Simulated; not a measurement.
Fe₃Si:
```xyz
4
Lattice="2.9775 0.0000 0.0000 0.0000 2.9775 0.0000 0.0000 0.0000 5.1742" Properties=species:S:1:pos:R:3 pbc="T T T"
Fe     1.4888     1.4888     3.9424
Fe     1.4888     1.4888     1.2318
Fe     0.0000     0.0000     2.5871
Si     0.0000     0.0000     0.0000
```
The run started spin-polarised and ended ferromagnetic.

Relaxed with r²SCAN.

Task: Map the electron localisation function on the plane through (0.500, 0.500, 0.762) spanned by u = [0, 0, 1] and v = [1, 1, 0] in lattice vectors, from r²SCAN in a plane-wave PAW code.

Result: x is the fraction of u, y of v (the angle between them is 90°; rows are the nearest grid lines); atoms in the plane: Fe at (0.00, 0.00), Fe at (0.48, 0.00), Fe at (0.74, 0.50), Si at (0.24, 0.50).
```
|997411211358998520121014799|
|986311221257997420122013689|
|764211321135765310132002467|
|432112431023443101233101234|
|111124553111111012333210111|
|111356665321101121111121111|
|234567776654322210000011222|
|456765556666532101222210134|
|567642123676531013555420025|
|567521111467530025787630025|
|466411521367520036899741014|
|466411521367520036899741014|
|567521111467530025787630025|
|567642123676531013555420025|
|456765556666532101222210134|
|234567776654322210000011222|
|111356665321101121111121111|
|111124553111111012333210111|
|432112431023443101233101234|
|764211321135765310132002467|
|986311221257997420122013689|
|997411211358998520121014799|
```
Scale: ten equal steps from 0.112 (start of '0') to 0.894 (end of '9'), in the order '0123456789'; x runs from 0.000 to 1.00, y from 0.000 (bottom) to 1.00 (top).

The density is the valence pseudo-density with augmentation charge, so density and ELF within about 1 Å of a nucleus are not all-electron values.

Space group P4/mmm. The workflow started from a Materials Project entry (that database holds measured and hypothetical structures alike); the Crystallography Open Database copy checked does not list it. COD files the formula under space group No. 225, so this cell is another polymorph or a model. Whether it is the stable phase at ambient conditions was not checked. The r²SCAN relaxation kept the symmetry of its start; its stability against distortions is not shown here. Magnetic state: ferromagnetic, chosen from 5 collinear starts compared on coarse meshes (ties went to the first, and starts can fall back to one state), not a proven ground state. Other orbital occupations within this spin state were not tried. For itinerant 3d metals, meta-GGAs of the SCAN family and hybrids are commonly reported to give too large moments.

Potentials: the later of the program's two PAW sets.
